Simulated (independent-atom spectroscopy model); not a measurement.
**Ion backscattering of Er₃Cu₄Sn₄**

Material: Er₃Cu₄Sn₄, density 9.034 g/cm³ (from a DFT-relaxed cell). Simulated ion backscattering from a thin film (Rutherford cross sections with L'Ecuyer screening, mean atomic weights, no energy loss or resonances); ideal resolution, and atoms about as light as the ion give no peak.

Conditions: 2 MeV ⁴He ions, scattering angle 150°.

```csv
energy (keV),assignment,relative intensity,kinematic factor,cross section (b/sr)
1581,Cu,24.3,0.7903,1.24
1763,Sn,72.4,0.8817,3.68
1829,Er,100.0,0.9145,6.78
```

Problem. How do the shares of the listed intensity compare with the atomic fractions?

Solution. Er: 50.8 % of the intensity, 27.3 % of the atoms; Sn: 36.8 % of the intensity, 36.4 % of the atoms; Cu: 12.4 % of the intensity, 36.4 % of the atoms. The Rutherford cross section grows roughly as Z².
